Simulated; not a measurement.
**TaAl2 and its competing phases**

Theory: DFT PBE, scalar-relativistic, plane waves, PAW. All cells share a 420 eV cutoff and Γ-centred k meshes spaced at most about 0.3 Å⁻¹ (about 0.25 or finer for metals, 2π included). No spin polarisation.

The zero of energy is the elements' standard structures at the same level; no fitted shifts are applied.

Temperature and zero-point effects are left out. Spin–orbit coupling, which can matter for Ta, is left out.

The competitors are the elements and 2 reference phases of this chemical system (from databases or known types: Ta2Al, TaAl3), relaxed at the same level; other known phases may be missing.

The candidate was reached from: TiSe2 type (P-3m1).

```
CELL_PARAMETERS angstrom
2.93975 0.00000 0.00000
-1.46987 2.54590 0.00000
0.00000 0.00000 6.89848
ATOMIC_POSITIONS crystal
Ta 0.00000 0.00000 0.00000
Al 0.33333 0.66667 0.33246
Al 0.66667 0.33333 0.66754
```

Question: Is it stable, and against what?

Answer: Not stable. Its formation energy is -0.086 eV/atom. The lowest competing mixture at this composition is this:

```json
{"phase": "TaAl3", "space group": "I4/mmm (No. 139)", "source": "COD", "share of atoms": "0.8000", "ΔE_f (eV/atom)": "-0.314"}
{"phase": "Ta2Al", "space group": "P4_2/mnm (No. 136)", "source": "Materials Project", "share of atoms": "0.2000", "ΔE_f (eV/atom)": "-0.249"}
```

The mixture lies at -0.301 eV/atom, and the candidate lies 0.21 eV/atom above it. The candidate matches no cell in the subsets of the Crystallography Open Database and the Materials Project at hand. A phase this far over the hull is unlikely to be made.
